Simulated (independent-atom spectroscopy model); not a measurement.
Simulated survey. Each area is atoms × Dirac-Hartree-Slater cross section × dipole angular factor (unpolarised light) × TPP-2M mean free path, with flat transmission and tabulated elemental binding energies, so there are no chemical shifts. The TPP-2M gap parameter is set to 0, which shortens the paths if the solid is an insulator. At this photon energy non-dipole terms are ignored and TPP-2M is extrapolated. Listed are full shells bound by more than 14 eV, with kinetic energy above 150 eV and area above 1 % of the strongest (a doublet is listed only if both partners pass the cuts on binding and kinetic energy, and then whole if its stronger partner passes 1 %); Auger lines and the 2s levels of N, O and F are left out, and shallow levels are bands in real solids. Conditions: photon energy 9251.7 eV, 90° between source and analyser; density 3.697 g/cm³.

Q: Which composition gives this spectrum?

| binding energy (eV) | relative intensity |
| --- | --- |
| 73.5 | 6.5 |
| 122.9 | 4.6 |
| 230.9 | 8.3 |
| 443.9 | 4.3 |
| 451.4 | 3.2 |
| 560.9 | 3.4 |
| 665.3 | 22.6 |
| 703.2 | 12.9 |
| 827.2 | 21.2 |
| 1303.0 | 8.9 |
| 2472.0 | 97.2 |
| 3730.0 | 100.0 |
| 3938.0 | 56.0 |
| 4238.0 | 69.1 |
| 4966.0 | 26.6 |

In this model the signal per atom, relative to the largest, is 1.00 for the peak at 3730.0, 0.365 for the peak at 2472.0, 0.797 for the peak at 4966.0, 0.134 for the peak at 1303.0.

A. MgTiInS₄
B. Mg₂TiIn₃S₈
C. Mg₂Ti₂In₃S₈
D. Mg₂Ti₃InS₁₆

A: B. Assignments: 73.5 In 4p, 122.9 In 4s, 230.9 S 2s, 443.9 In 3d5/2, 451.4 In 3d3/2, 560.9 Ti 2s, 665.3 In 3p3/2, 703.2 In 3p1/2, 827.2 In 3s, 1303.0 Mg 1s, 2472.0 S 1s, 3730.0 In 2p3/2, 3938.0 In 2p1/2, 4238.0 In 2s, 4966.0 Ti 1s. Intensity over signal per atom gives In 100.0/1.00 ≈ 100, S 97.2/0.365 ≈ 270, Ti 26.6/0.797 ≈ 33, Mg 8.9/0.134 ≈ 67, in the ratio 3 : 8 : 1 : 2.
